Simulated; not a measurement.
Relaxed sheet of Hf2NO2 (a trial structure of the M2XT2 fcc type):

```xyz
5
Lattice="3.2143 0.0000 0.0000 -1.6071 2.7836 0.0000 0.0000 0.0000 34.0000" Properties=species:S:1:pos:R:3 pbc="T T F"
Hf    0.0000    1.8558   18.3356
Hf    1.6071    0.9279   15.6644
N     0.0000    0.0000   17.0000
O     1.6071    0.9279   19.3260
O     0.0000    1.8558   14.6740
```

Theory: DFT PBE+D3(BJ), scalar-relativistic, plane waves, PAW. Plane waves to 420 eV, a k mesh through Γ of 12×12×1 on the computed 5-atom cell and Gaussian smearing (0.10 eV); no spin polarisation. The sheet is isolated along c (Coulomb cut-off).

Atoms relax at each strain; stress is positive in compression. Unstrained: gap none (metal or semimetal), thickness 4.652 Å.

Problem. How does it respond to biaxial strain of -4, -2, +2, +4, +7 %?

Solution.
| strain (%) | ΔE (meV/cell) | σxx (N/m) | σyy (N/m) | gap | thickness (Å) |
| --- | --- | --- | --- | --- | --- |
| -4 | 313.0 | 15.33 | 15.33 | none (metal or semimetal) | 4.845 |
| -2 | 74.6 | 7.06 | 7.06 | none (metal or semimetal) | 4.748 |
| +2 | 69.8 | -6.00 | -6.00 | none (metal or semimetal) | 4.557 |
| +4 | 266.7 | -11.06 | -11.06 | none (metal or semimetal) | 4.462 |
| +7 | 771.5 | -17.18 | -17.18 | none (metal or semimetal) | 4.322 |

Spin-orbit coupling is left out, which matters for the bands of heavy elements. Spin polarisation was left out, and a magnetic state may lie lower.

Wall time of the runs with 5 atoms in the input, where recorded: PBE+D3(BJ) relaxation (5 runs), 3 to 3.8 min each; PBE+D3(BJ) cell relaxation, 4.1 min. They ran on one thread of Intel Xeon at 2.5 GHz (Skylake/Cascade Lake). Each time covers all that its run computed. The hosts were shared, so the times are rough. The program was a development build.
